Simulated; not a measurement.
# Field gradients of VInTe2O8 from run to run

Cell of run 1: a refined structure from the COD, its atoms then relaxed with PBE in this cell.

```cif
data_VInTe2O8
_symmetry_space_group_name_H-M 'P2_1/c'
_symmetry_Int_Tables_number 14
_cell_length_a 7.8967
_cell_length_b 5.1388
_cell_length_c 17.9498
_cell_angle_alpha 90.000
_cell_angle_beta 111.804
_cell_angle_gamma 90.000
loop_
_atom_site_label
_atom_site_type_symbol
_atom_site_symmetry_multiplicity
_atom_site_Wyckoff_symbol
_atom_site_fract_x
_atom_site_fract_y
_atom_site_fract_z
V V 4 e 0.7109 0.7013 0.0742
In In 4 e 0.0239 0.2131 0.1748
Te9 Te 4 e 0.3541 0.7298 0.2803
Te13 Te 4 e 0.2059 0.6453 0.0682
O17 O 4 e 0.2738 0.0177 0.2105
O21 O 4 e 0.0338 0.3791 0.0668
O25 O 4 e 0.7582 0.4298 0.1416
O29 O 4 e 0.8817 0.0544 0.2478
O33 O 4 e 0.9013 0.8857 0.0947
O37 O 4 e 0.3641 0.5430 0.1767
O41 O 4 e 0.3480 0.4167 0.0275
O45 O 4 e 0.5494 0.8768 0.0854
```

One atom of each set is listed.

All runs are DFT with the program (plane waves and PAW, scalar-relativistic unless spin–orbit coupling is named, Γ-centred meshes, Fermi–Dirac smearing where given) in this cell.

Run 1: PBE, atoms relaxed; 420 eV, 3×4×2 k-points, smearing 0.02 eV.
Run 2: r2SCAN, at the relaxed atoms; 500 eV, 3×4×2 k-points, smearing 0.02 eV.
Run 3: LDA, at the relaxed atoms; 420 eV, 3×4×2 k-points, smearing 0.02 eV.

```
run  Te9 V_zz (η)  Te13 V_zz (η)  O17 V_zz (η)
  1  -48.3 (0.43)   -44.9 (0.02)  11.59 (0.55)
  2             ?              ?             ?
  3  -46.6 (0.44)   -43.3 (0.02)  11.38 (0.56)
```

V_zz in 10²¹ V/m²; 3 of the 12 sets of like atoms are followed.

Problem. Estimate the row of run 2.

Solution. Te9: -51.5 (0.43); Te13: -47.7 (0.02); O17: 11.96 (0.52). It lies nearest to run 1, from whose tensors on these sites it differs by 3.27 at most (largest principal value of the difference, on Te9).

Without spin–orbit coupling the gradients at and beside Te can be off by some per cent, at some sites by more. In runs 2, 3 the atoms aren't at the calculated equilibrium (largest force 0.79, 0.67 eV/Å). The cell isn't the equilibrium one in run 3 (calculated pressure -6 GPa), and the entry's cell may itself be off.

Timing: 3 timed runs behind this (inputs of 48 atoms) needed 91 s to 7.3 min of wall time each, on 4 threads of Arm Neoverse V2. Launch command: `dft run input.yaml --threads 4 --pin off --max-ram 8192MiB --backend cpu --events-out ev --progress --plain --runs-dir out`. The hosts were shared, so the times are rough. The program was a development build.
